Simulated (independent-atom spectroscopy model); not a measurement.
**X-ray reflectivity of HfO₂ / NiO / Si / InP**

Calculated: specular X-ray reflectivity by Parratt recursion with Névot-Croce roughness and Henke factors; no beam divergence or background; θ is the grazing angle of incidence, not 2θ. Photon energy 10000 eV; layers from the top.

```
layer  density (g/cm³)  thickness (nm)  roughness of its top (nm)
 HfO₂             9.22              42                       0.88
  NiO             6.03            3.99                        0.4
   Si              2.3            7.07                       0.21
  InP             4.81       substrate                       0.67
```

| θ (°) | log₁₀ R |
| --- | --- |
| 0.06 | -0.02 |
| 0.07 | -0.03 |
| 0.08 | -0.03 |
| 0.09 | -0.04 |
| 0.1 | -0.04 |
| 0.11 | -0.04 |
| 0.12 | -0.05 |
| 0.13 | -0.05 |
| 0.14 | -0.06 |
| 0.15 | -0.06 |
| 0.16 | -0.07 |
| 0.17 | -0.08 |
| 0.18 | -0.08 |
| 0.19 | -0.09 |
| 0.2 | -0.10 |
| 0.21 | -0.11 |
| 0.22 | -0.12 |
| 0.23 | -0.13 |
| 0.24 | -0.14 |
| 0.25 | -0.16 |
| 0.26 | -0.18 |
| 0.27 | -0.20 |
| 0.28 | -0.24 |
| 0.29 | -0.29 |
| 0.3 | -0.36 |
| 0.31 | -0.48 |
| 0.32 | -0.60 |
| 0.33 | -0.74 |
| 0.34 | -0.89 |
| 0.35 | -0.98 |
| 0.36 | -1.04 |
| 0.37 | -1.16 |
| 0.38 | -1.31 |
| 0.39 | -1.37 |
| 0.4 | -1.38 |
| 0.41 | -1.45 |
| 0.42 | -1.58 |
| 0.43 | -1.69 |
| 0.44 | -1.72 |
| 0.45 | -1.73 |
| 0.46 | -1.79 |
| 0.47 | -1.89 |
| 0.48 | -1.99 |
| 0.49 | -2.03 |
| 0.5 | -2.04 |
| 0.51 | -2.08 |
| 0.52 | -2.14 |
| 0.53 | -2.22 |
| 0.54 | -2.29 |
| 0.55 | -2.35 |

The reflectivity stays below one half from 0.3° on. Away from its ends the grid shows no minima deeper than 0.02 in log₁₀ R, and log₁₀ R is -2.4 at 0.55°.
